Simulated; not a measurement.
Does relaxation matter for the field gradients of BaTiO3 with a Ba vacancy?

Start: a supercell of BaTiO3 (cubic perovskite type, Pm-3m) built from a measured structure from the Crystallography Open Database (COD), with all atoms left at the host's positions.

```
CELL_PARAMETERS angstrom
-4.00600 4.00600 4.00600
4.00600 -4.00600 4.00600
4.00600 4.00600 -4.00600
ATOMIC_POSITIONS crystal
Ba 0.00000 0.00000 0.50000
Ba 0.00000 0.50000 0.00000
Ba 0.50000 0.00000 0.00000
Ti 0.00000 0.00000 0.00000
Ti 0.50000 0.50000 0.00000
Ti 0.50000 0.00000 0.50000
Ti 0.00000 0.50000 0.50000
O 0.00000 0.25000 0.25000
O 0.50000 0.75000 0.25000
O 0.50000 0.25000 0.75000
O 0.00000 0.75000 0.75000
O 0.25000 0.00000 0.25000
O 0.75000 0.50000 0.25000
O 0.75000 0.00000 0.75000
O 0.25000 0.50000 0.75000
O 0.25000 0.25000 0.00000
O 0.75000 0.75000 0.00000
O 0.75000 0.25000 0.50000
O 0.25000 0.75000 0.50000
```

Atoms are numbered from 1 in the order listed; like atoms form one site, named after its first atom.

All values are calculated (DFT, PBE, plane waves and PAW, scalar-relativistic, collinear spin, 420 eV cutoff, Γ-centred 3×3×3 k-points, Fermi–Dirac smearing 0.01 eV, cell charge -1), not measured. Start moments as typed (μB): 0 0 0 0 0 0 0 0.5 0.5 0.5 0 0.5 0.5 0 0.5 0.5 0 0.5 0.5 by atom.

The largest force at the start is 0.47 eV/Å. Relaxing the ions at fixed cell moves them by 0.044 Å at most (atom 8, O) and 0.035 Å rms.

```tsv
site	atom	moved (Å)	first shell before	first shell after	V_zz before (10²¹ V/m²)	η before
Ba	1	0.000	12 O at 2.83 Å	12 O at 2.79–2.83 Å	-2.38	0.00
Ti	4	0.000	6 O at 2.00 Å	6 O at 2.00 Å	-0.085	0.00
O	8	0.044	2 Ti at 2.00 Å, angle 180°	2 Ti at 2.00 Å, angle 177°	1.65	0.08
```

**Question.** How do the gradients change?

**Answer.** 

```json
{"site": "Ba", "atom": "1", "V_zz after": "0.49", "η after": "0.00", "change of V_zz": "+2.87"}
{"site": "Ti", "atom": "4", "V_zz after": "0.85", "η after": "0.00", "change of V_zz": "+0.93"}
{"site": "O", "atom": "8", "V_zz after": "1.74", "η after": "0.05", "change of V_zz": "+0.09"}
```

The largest change of V_zz is on Ba, from -2.38 to 0.49. V_zz changes sign on Ba (same axis), Ti (same axis).

The defect repeats with the cell of 19 atoms, so it feels its images: sites between two images don't show the values beside a lone defect, and zeros or small values of η there can come from the images' arrangement. O carries a gradient in the pure host already, so the values there aren't the defect's effect alone. This high-symmetry form of BaTiO3 is unstable when cold, to polar off-centring of Ti. The symmetry of the cell holds that distortion back, wholly or in part, and it would change the field gradients, the more the larger the distortion. A uniform background compensates the cell's charge. The defect cell has no gap above 0.1 eV on its mesh, so the values can hang on the smearing and the k-mesh. Without spin–orbit coupling (the program notes it for Ba) the gradients can shift by some per cent, and by up to a factor of two, as the program warns. The run lost most of its start moments on O; a state with other moments may lie lower.
Before: The cell keeps the host's lattice, where the PBE pressure is -6 GPa (in a charged cell this depends on the convention for the mean potential). The neighbours have not yet relaxed around the defect (largest force 0.47 eV/Å), so a real crystal will differ.
After: The relaxation keeps the symmetry of the vacancy's site, so distortions that break it, Jahn–Teller ones too, aren't explored. The cell keeps the host's lattice, where the PBE pressure is -5 GPa (in a charged cell this depends on the convention for the mean potential).

Timing: of two timed runs behind this (inputs of 19 atoms), the shorter needed 87 s of wall time and the longer 2.9 min, on one thread of Arm Neoverse V1. Launch command: `dft run input.yaml --threads 1 --pin off --max-ram 3072MiB --backend cpu --events-out ev --progress --plain --runs-dir out`. The machines were shared, so the times are rough. The program was a development build.
